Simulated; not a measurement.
An input:

Input:
```yaml
crystal:
  lattice:
    - [6.3795910985, 0.0, 0.0]
    - [0.0, 3.2221660874, 0.0]
    - [0.0, 0.0, 3.2313002883]
  atoms:
    - { symbol: Bi, position: [0.75, 0.0, 0.5774868004] }
    - { symbol: Bi, position: [0.25, 0.0, 0.4225131996] }
kpoints:
  mp_grid: { grid: [7, 13, 13] }
  band_path:
    path:
      - [[0.0, 0.0, 0.0], [0.5, 0.0, 0.0], [0.5, 0.5, 0.0], [0.0, 0.5, 0.0], [0.0, 0.0, 0.0], [0.0, 0.0, 0.5], [0.5, 0.0, 0.5], [0.5, 0.5, 0.5], [0.0, 0.5, 0.5], [0.0, 0.0, 0.5]]  # Γ-X-S-Y-Γ-Z-U-R-T-Z
      - [[0.5, 0.0, 0.0], [0.5, 0.0, 0.5]]  # X-U
      - [[0.0, 0.5, 0.0], [0.0, 0.5, 0.5]]  # Y-T
      - [[0.5, 0.5, 0.0], [0.5, 0.5, 0.5]]  # S-R
    npoints: 9
basis: { xc_grid: 2 }
hamiltonian:
  xc: pbesol
  pseudopotentials: { kind: paw }
scf:
  n_extra_bands: 8
  convergence: { dr2_threshold: 0.0000000001 }
  occupations: { method: gaussian, width: 0.1 }
checkpoint: { write: metal.run }
output:
  forces: true
  stress: true
  eigenvalues: true
  cutoff_correction: 700 eV
  dos:
    e_range: [-15.0, 12.0]
    de: 0.05
    nscf_kmesh: { grid: [10, 19, 19] }
    projected: { site_lists: { cell: [Bi] } }
```

### Question
How many symmetry operations and irreducible k-points will the run report?

### Answer
8 operations, 196 of 1183 k-points.

### Question
With a cutoff of 420 eV, how many plane waves at Γ?

### Answer
1273.

It took about 50 core-seconds (a rough figure) on shared server cores.

Space group Pmma. The workflow started from a Materials Project entry (that database holds measured and hypothetical structures alike); the Crystallography Open Database copy checked does not list it. It is not the phase usual at ambient conditions (space group No. 166). The cell was relaxed with PBEsol under the symmetry of its start; of distortions, only those at the zone centre were tested. Scalar-relativistic: spin–orbit coupling is off unless named, which matters more the heavier the elements.

Potentials: the later of the program's two PAW sets.

The program is a plane-wave DFT code.
